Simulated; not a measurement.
MgS (rock salt), relaxed and computed with several functionals (plane waves, PAW).

```json
[
 {"functional": "PBEsol", "a (Å)": "5.182", "gap (eV)": "2.73", "ΔH_f (eV/atom)": "-1.49", "B₀ by P(V) fit (GPa)": "78.1", "electron conductivity mass (mₑ)": "0.34"},
 {"functional": "r²SCAN", "a (Å)": "5.203", "gap (eV)": "3.46", "ΔH_f (eV/atom)": "-1.68", "B₀ by P(V) fit (GPa)": "79.8", "electron conductivity mass (mₑ)": "0.35"},
 {"functional": "PBE", "a (Å)": "5.230", "gap (eV)": "2.76", "ΔH_f (eV/atom)": "-1.44", "B₀ by P(V) fit (GPa)": "73.9", "electron conductivity mass (mₑ)": "0.34"}
]
```

All cells were relaxed under the symmetry of their starts (and spin orders); stability against distortions was not tested throughout.

Potentials: the later of the program's two PAW sets.

The program is a plane-wave DFT code.

Formation energies count from the lowest solids of the elements computed at the same level, not from gases.
